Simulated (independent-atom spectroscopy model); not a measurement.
Simulated: angle-resolved photoelectron peak ratio of a uniform film on a substrate, with effective attenuation lengths from TPP-2M inelastic mean free paths (nominal band gaps) corrected for elastic scattering by the single-scattering albedo, Dirac-Hartree-Slater cross sections, magic-angle geometry in the dipole approximation. Angles are from the surface normal. Film CeO₂ (6.75 g/cm³) on Si (2.33 g/cm³), photon energy 9251.7 eV, peaks Ce 2p3/2 (film) and Si 1s (substrate).

Attenuation lengths: 4.30 nm for the film peak in the film, 8.27 nm for the substrate peak in the film and 12.1 nm in the substrate.

Question: The model is R = R∞·[1 − exp(−d/(L_f cos θ))]/exp(−d/(L_s cos θ)), with L_f and L_s the lengths of the film and substrate peaks in the film, and R∞ = 2.072 the ratio of the two bulk signals. How thick is the film?

| emission angle (°) | film/substrate ratio |
| --- | --- |
| 0 | 9.50 |
| 10 | 9.76 |
| 20 | 10.6 |
| 30 | 12.3 |
| 40 | 15.8 |
| 45 | 18.9 |
| 50 | 23.7 |
| 55 | 32.0 |

Answer: d = 13 nm. At normal emission 1 − exp(−d/L_f) = 0.951 and exp(−d/L_s) = 0.208, which gives R ≈ 9.50.
